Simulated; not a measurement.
# CaSnO3, a known structure type with other elements, at an estimated volume

```xyz
5
Lattice="3.9337 0.0000 0.0000 0.0000 3.9337 0.0000 0.0000 0.0000 3.9337" Properties=species:S:1:pos:R:3 pbc="T T T"
O     1.9669    0.0000    0.0000
O     0.0000    1.9669    0.0000
O     0.0000    0.0000    1.9669
Sn    0.0000    0.0000    0.0000
Ca    1.9669    1.9669    1.9669
```

Single point with r2SCAN, no spin polarisation. Cutoff 500 eV, PAW datasets, 7×7×7 Γ-centred k mesh, methfessel-paxton filling (width 0.0211 eV).

Q: Give the Bader charges.

A: Bader charges in e: Ca +1.65, Sn +2.70, O -1.45. In the mean Sn gives up most and O takes most.

Q: Metal or insulator? Give the gap.

A: The gap is 3.50 eV, indirect (the least direct gap found is 4.58 eV).

Q: Is it stable against the elements?

A: -2.30 eV an atom against the elements' usual phases (free molecules for gases, crystals otherwise, with no correction for O₂ or N₂), so it is bound against them; other compounds may still compete. Relaxing would lower it.

Q: What do density and ELF say about some of the short contacts?

A: O–Sn at 1.97 Å: least valence density 0.78 e/Å³ and ELF 0.22 there. Ca–O at 2.78 Å: least valence density 0.11 e/Å³ and ELF 0.03 there, a closed-shell (ionic or weak) contact. Both are smooth PAW fields, read partly inside the augmentation spheres.

Q: Is the cell too large or too small?

A: The pressure is 12.4 GPa (compression positive), so with the atoms held at these fractions the cell would first expand.

Origin: a known structure type with other elements, at an estimated volume, so it need not be a known compound. 

Time and hardware: the run behind this (5 atoms in its input) took 40 s (wall time) on one thread (processor not recorded). The program was a development build.
